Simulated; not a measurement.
**Structure search for HgSbS**

Computed with DFT PBE, scalar-relativistic, plane waves, PAW. All cells share a 420 eV cutoff and Γ-centred k meshes spaced at most about 0.3 Å⁻¹ (about 0.25 or finer for metals, 2π included). No spin polarisation.

Energies over the elements count from the elements' standard structures at the same level, with no fitted energy shifts. The references include crystalline Hg.

These are static total energies at zero pressure. Larger cells and other orderings weren't all tried, so the list isn't exhaustive. Spin–orbit coupling, which can matter for Hg and Sb, is left out. In Pmm2, P4/mmm at 29.9 Å³/atom, P4/mmm at 30.6 Å³/atom, P-6m2, P4/mmm at 29.5 Å³/atom an odd number of electrons in the primitive cell allows no gap without spin; a larger cell or a magnetic state could open one. The reference form of S is held partly by dispersion forces, which this level lacks.

Invented guesses were relaxed alike, and ends that match in structure were merged. ΔE counts from the first row. Coordination counts S atoms around Hg and Sb (those within 1.25 times the shortest such distance or 1.15 times the sum of covalent radii; a plus sign parts nearer from farther groups; the shortest distance is added where it is long for a bond). The ends were matched against large subsets of the Crystallography Open Database and the Materials Project, so a missing match doesn't prove that a structure is unreported.

```tsv
#	reached from	type and space group	atoms	Å³/atom	coordination	ΔE (meV/atom)	gap on mesh (eV)	in databases
1	a relaxed cell, shaken at random and relaxed again	Pmm2 (No. 25)	3	31.4	Hg 8 from 4.0 Å, Sb 2+2	0	0.00	no match
2	LiHPd type (P4/mmm)	P4/mmm (No. 123)	3	29.9	Hg 8 from 4.0 Å, Sb 4	17	0.00	no match
3	LiHPd type (P4/mmm)	P4/mmm (No. 123)	3	30.6	Hg 8 from 3.9 Å, Sb 2	193	0.00	no match
4	TmNiAs type (P-6m2)	P-6m2 (No. 187)	3	24.9	Hg 6 from 3.3 Å, Sb 3	221	0.00	no match
5	CeCuSn type (P6_3/mmc)	P6_3/mmc (No. 194)	6	24.9	Hg 6 from 3.3 Å, Sb 6 from 3.3 Å	491	0.00	no match
6	random cell	P4/mmm (No. 123)	3	29.5	Hg 2, Sb 8 from 3.9 Å	678	0.00	no match
```

The lowest: Space group Pmm2 (No. 25), orthorhombic, a = 3.741 Å, b = 5.995 Å, c = 4.197 Å. Around Hg lie 2 Sb at 3.00 Å; Sb has 2 S at 2.57 Å, 2 Hg at 3.00 Å and 2 S at 3.08 Å; S has 2 Sb at 2.57 Å and 2 Sb at 3.08 Å. Its energy over the elements is −0.03 eV/atom. A negative formation energy is needed for stability but isn't enough: competing phases decide. An observed structure of this formula, if there is one, may be missing.

```
CELL_PARAMETERS angstrom
3.74098 0.00000 0.00000
0.00000 5.99526 0.00000
0.00000 0.00000 4.19683
ATOMIC_POSITIONS crystal
Hg 0.50000 0.50000 0.51343
Sb 0.50000 0.00000 0.53436
S 0.00000 0.00000 0.95259
```

The second: Space group P4/mmm (No. 123), tetragonal, a = 3.902 Å, c = 5.893 Å. Around Hg lie 2 Sb at 2.95 Å; Sb is surrounded by 4 S at 2.76 Å and 2 Hg at 2.95 Å; S is surrounded by 4 Sb at 2.76 Å. The shortest distance is 2.57 Å (Sb–S) in the first and 2.76 Å (Sb–S) in the second. The first is the arrangement of the second in a distorted form. Shaken at random and relaxed again, row 2 falls into row 1, 17 meV/atom lower, so it is a saddle point or a shallow minimum. Cells without such a test can be saddle points. Some candidate types were left out of the draw beforehand, so a known form may be missing.
